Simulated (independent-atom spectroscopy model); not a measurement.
**TbSn₂: electron backscattering and penetration**

Material: TbSn₂, density 8.317 g/cm³ (from a DFT-relaxed cell). Monte Carlo simulation with 6000 electron tracks, free-atom Dirac elastic cross sections and the Joy-Luo stopping power; no straggling, secondaries or channelling.

Beam tilt 70° from the normal.

```
beam (keV)  backscatter coefficient  mean exit energy / beam energy  depth holding 99 % of tracks (nm)  median deposition depth (nm)  radius holding 90 % of exits (nm)
         5                     0.64                            0.82                                120                            27                                 70
        10                     0.65                            0.83                                340                            83                                190
        20                     0.67                            0.85                               1000                           260                                560
```

Run: 0.70 s of CPU time on 1 thread of Intel(R) Xeon(R) Processor @ 2.60GHz (shared host), peak memory 0.87 GiB.
